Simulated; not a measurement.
AlGaN2:
Space group P-4m2 (No. 115); a = 3.115 Å, b = 3.115 Å, c = 4.384 Å, α = 90.00°, β = 90.00°, γ = 90.00°

```csv
atom,site,symmetry,x,y,z
Al,1c,-4m2,0.5000,0.5000,0.5000
Ga,1a,-4m2,0.0000,0.0000,0.0000
N,2g,2mm.,0.0000,0.5000,0.2600
```

Relaxed at zero pressure with DFT-LDA with PAW potentials.

Task: The volume is lowered by 6 % and shape and atoms relax at that volume. What pressure results, and how do the axes share the change?

Result: 14.5 GPa; a -2.0 %, b -2.0 %, c -2.1 %; the energy rises by 27 meV/atom.

Task: The gap sampled on the k-mesh is 3.05 eV before. And after?

Result: 3.45 eV.

Task: Give the new structure.

Result: 
Space group P-4m2 (No. 115); a = b = 3.0533 Å, c = 4.2904 Å, α = β = γ = 90.00°

```tsv
atom	site	symmetry	x	y	z
Al	1c	-4m2	0.5000	0.5000	0.5000
Ga	1a	-4m2	0.0000	0.0000	0.0000
N	2g	2mm.	0.0000	0.5000	0.2602
```

The phase is kept; no other phase was compared at this pressure.

The workflow started from a Materials Project entry (that database holds measured and hypothetical structures alike); the Crystallography Open Database copy checked does not list it. With Al and Ga taken as one species the cell has the higher symmetry F-43m, so it may be an ordered model of a mixed-site phase. Whether it is the stable phase at ambient conditions was not checked. The cell was relaxed with LDA under the symmetry of its start; phonons on a q-mesh show no instability. Scalar-relativistic: spin–orbit coupling is off unless named, which matters more the heavier the elements.

Potentials: the later of the program's two PAW sets.
